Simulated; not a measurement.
BeS (P6_422), relaxed and computed with several functionals (plane waves, PAW).

| functional | a (Å) | c (Å) | V (Å³/atom) | gap (eV) | ΔH_f (eV/atom) | B₀ by P(V) fit (GPa) | electron conductivity mass (mₑ) |
|---|---|---|---|---|---|---|---|
| r²SCAN+D4 | 3.437 | 7.805 | 13.31 | 3.15 | -0.92 | 106 | 0.39 |
| LDA | (withheld) | (withheld) | (withheld) | (withheld) | (withheld) | (withheld) | (withheld) |
| PBE+D3(BJ) | 3.406 | 7.718 | 12.92 | 2.59 | -0.79 | 107 | 0.38 |

### Question
Complete the blanks.

### Answer

- LDA, a (Å): 3.399
- LDA, c (Å): 7.672
- LDA, V (Å³/atom): 12.79
- LDA, gap (eV): 2.42
- LDA, ΔH_f (eV/atom): -0.85
- LDA, B₀ by P(V) fit (GPa): 110
- LDA, electron conductivity mass (mₑ): 0.36

Typed or built starts, not in the databases checked: BeS, P6_422 (Be on 3c, S on 3d). All cells were relaxed under the symmetry of their starts (and spin orders); stability against distortions was not tested throughout.

Potentials: the earlier of the program's two PAW sets. The files were generated under PBE; for other functionals the program regenerates the frozen cores, and for LDA and PBEsol the local potential too.

The program is a plane-wave DFT code.

Formation energies count from the lowest solids of the elements computed at the same level, not from gases.
